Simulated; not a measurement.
The relaxed structure here is a generated cell of Zn: the first start was made by placing the elements on the sites of a structure type, and the end was not matched to a known phase here, so it may be hypothetical. Known forms of Zn include space group No. 194.

A relaxed structure of Zn. Level of theory: r2SCAN (plane waves to 500 eV, PAW, scalar-relativistic).

```cif
data_Zn
_chemical_formula_sum 'Zn1'
_space_group_name_H-M_alt 'P 1'
_space_group_IT_number 1
_cell_length_a 3.41344
_cell_length_b 2.90252
_cell_length_c 2.56984
_cell_angle_alpha 76.916
_cell_angle_beta 55.919
_cell_angle_gamma 47.165
loop_
_space_group_symop_operation_xyz
  'x, y, z'
loop_
_atom_site_label
_atom_site_type_symbol
_atom_site_fract_x
_atom_site_fract_y
_atom_site_fract_z
_atom_site_occupancy
Zn1 Zn 0.00000 0.00000 0.00000 1
```

Question: Find the space group and the Wyckoff positions (tolerance 0.01 Å).

Answer: Space group Fmmm (No. 69); a = 2.5989 Å, b = 4.4342 Å, c = 5.1908 Å, α = β = γ = 90.00°

```
atom  site  symmetry       x       y       z
----  ----  --------  ------  ------  ------
Zn      4a       mmm  0.0000  0.0000  0.0000
```

Question: Give the shortest distances between elements (the closest pairs, up to four, under 3.6 Å).

Answer: Zn–Zn 2.57 Å.

The volume per atom comes out as 14.95 Å³. The band gap is no gap (metallic) and the density of states at the Fermi level is about 0.25 states/eV/atom (0.05 eV Fermi–Dirac broadening, 22×22×22 k-mesh).

No spin polarisation in the result.

The run could not lower the symmetry of its start; a shaken copy of this end point relaxes with r2SCAN to P2₁/m (No. 11) at a tolerance of 0.01 Å, Cmcm (No. 63) at 0.1 Å, 0.02 eV/atom lower.
